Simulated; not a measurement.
Band gap from LDA minus that from PBE+D3(BJ) (eV), each on its own relaxed cell (plane waves, PAW; no spin–orbit coupling, no Hubbard U), over 13 phases of the class «sulfides, selenides and tellurides»: what sign and size do you expect?

Mean -0.16 eV, median -0.14 eV, mean absolute 0.17 eV; eight in ten lie between -0.30 and 0.02 eV, and 15 % are above zero.

Some cases that may be named, with their rank among the 13 from the lowest: GeS, Pnma (Ge on 4c, S on 4c) -0.52 eV (rank 1); HfS2, CdI2 type -0.27 eV (rank 3); SnS, Pnma (Sn on 4c, S on 4c) -0.14 eV (rank 7); SiSe2, Ibam (Se on 8j, Si on 4a) -0.12 eV (rank 8); MoS2, R3m (Mo on 3a, S on 3a, S on 3a) -0.06 eV (rank 10); MoSe2, P6_3/mmc (Mo on 2c, Se on 4f) -0.02 eV (rank 11).

The phases are those computed here (of each formula those with measured values and the lowest at some level), not a balanced benchmark, and neither functional is the truth. Pairs that end in unlike spin orders or unlike minima (c/a over 6 % apart, 30 % for weakly bound crystals), magnets with 4f shells, solids of gases and phases set aside for tests are left out.

Weakly bound layers, chains or molecules computed without a dispersion correction, so cells and soft constants are ill determined: GeS, Pnma (Ge on 4c, S on 4c) with LDA; HfS2, CdI2 type with LDA; SnS, Pnma (Sn on 4c, S on 4c) with LDA; SiSe2, Ibam (Se on 8j, Si on 4a) with LDA; MoS2, R3m (Mo on 3a, S on 3a, S on 3a) with LDA; MoSe2, P6_3/mmc (Mo on 2c, Se on 4f) with LDA. All cells were relaxed under the symmetry of their starts (and spin orders); stability against distortions was not tested throughout. Named crystals with no word on spin ran without spin polarisation. Spin–orbit coupling is left out wherever it is not named.

Potentials: the later of the program's two PAW sets.

The program is a plane-wave DFT code.
